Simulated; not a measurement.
The relaxed structure here is a generated cell of Nb: the first start was made by placing the elements on the sites of a structure type, and the end was not matched to a known phase here, so it may be hypothetical. Known forms of Nb include space group No. 229.

One stationary structure of Nb. Space group Pnnm (No. 58). Level of theory: PBE (plane waves to 420 eV, PAW, scalar-relativistic).

```cif
data_Nb6
_chemical_formula_sum 'Nb6'
_space_group_name_H-M_alt 'P 1'
_space_group_IT_number 1
_cell_length_a 2.78079
_cell_length_b 8.31772
_cell_length_c 4.73847
_cell_angle_alpha 90.000
_cell_angle_beta 90.000
_cell_angle_gamma 90.000
loop_
_space_group_symop_operation_xyz
  'x, y, z'
loop_
_atom_site_label
_atom_site_type_symbol
_atom_site_fract_x
_atom_site_fract_y
_atom_site_fract_z
_atom_site_occupancy
Nb1 Nb 0.78230 0.16583 0.50000 1
Nb2 Nb 0.71770 0.66583 0.00000 1
Nb3 Nb 0.28230 0.33417 0.00000 1
Nb4 Nb 0.21770 0.83417 0.50000 1
Nb5 Nb 0.00000 0.50000 0.50000 1
Nb6 Nb 0.50000 0.00000 0.00000 1
```

```yaml
volume_per_atom: 18.27 Å³
band_gap: zero (metallic)
Density of states at the Fermi level: about 1.1 states/eV/atom (0.05 eV Fermi–Dirac broadening, 17×6×10 k-mesh)
shortest_distances: Nb–Nb 2.78 Å
k-mesh: 17×6×10
```

Band energies at high-symmetry points (eV from the Fermi level; labels of this space group; no spin-orbit coupling), from −5 eV up to 2.1 eV:

| point | energies |
|---|---|
| Γ | -3.75 -3.54 -3.42 -2.61 -1.98 -1.93 -1.27 -1.01 -0.99 -0.97 -0.97 -0.94 -0.88 -0.62 -0.39 0.67 0.81 2.01 |
| X | -3.47 -3.47 -3.28 -3.28 -2.90 -2.90 -1.87 -1.87 -1.55 -1.55 -1.29 -1.29 -0.60 -0.60 -0.09 -0.09 |
| S | -3.58 -3.58 -3.26 -3.26 -2.39 -2.39 -2.38 -2.38 -1.93 -1.93 -1.26 -1.26 -0.06 -0.06 0.05 0.05 |
| Y | -3.04 -3.04 -2.39 -2.39 -1.81 -1.81 -1.54 -1.54 -0.84 -0.84 -0.33 -0.33 -0.02 -0.02 0.61 0.61 1.43 1.43 |
| Z | -4.05 -4.05 -3.49 -3.49 -3.30 -3.30 -1.61 -1.61 -1.55 -1.55 -1.10 -1.10 -0.29 -0.29 0.31 0.31 0.42 0.42 |
| U | -3.73 -3.73 -2.51 -2.51 -2.29 -2.29 -1.97 -1.97 -1.88 -1.88 -1.08 -1.08 -0.20 -0.20 0.49 0.49 1.15 1.15 1.19 1.19 |
| R | -3.27 -3.27 -3.23 -3.23 -2.69 -2.69 -1.87 -1.87 -1.24 -1.24 -0.90 -0.90 -0.61 -0.61 0.36 0.36 1.52 1.52 1.68 1.68 |
| T | -3.72 -3.72 -3.51 -3.51 -3.41 -3.41 -1.68 -1.68 -1.38 -1.38 -1.15 -1.15 -0.88 -0.88 -0.65 -0.65 1.85 1.85 |

No spin polarisation in the result.

The run could not lose the symmetry of its start, so the end can be a saddle point.

It was reached from a disturbed copy of a Pmmn (No. 59) cell, against which it lies -0.01 eV/atom.
